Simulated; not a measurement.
Consider the following.

NaCl (CsCl type, Pm-3m), a = b = c = 3.4821 Å, α = β = γ = 90.00°.

This is the HSE06-relaxed structure.

Q: All from the unnamed program at the HSE06 level (PAW), unless another level is named. Estimate the smallest direct gap on the standard path.

A: 5.90 eV.

Q: Next, the band gap?

A: 5.36 eV (indirect).

Q: What about the conduction-band minimum?

A: at Γ.

Q: And the valence-band maximum?

A: at M.

This is a known high-pressure phase of the composition, computed here at zero pressure and temperature. Symmetry was held in the HSE06 relaxation; whether a distortion lowers the energy is not shown. The hybrid was solved on a coarse mesh, the path and, where they were found, the r²SCAN edge points; its band edges are the extreme levels among these.

Potentials: the earlier of the program's two PAW sets. The files were generated under PBE; for other functionals the program regenerates the frozen cores, and for LDA and PBEsol the local potential too.
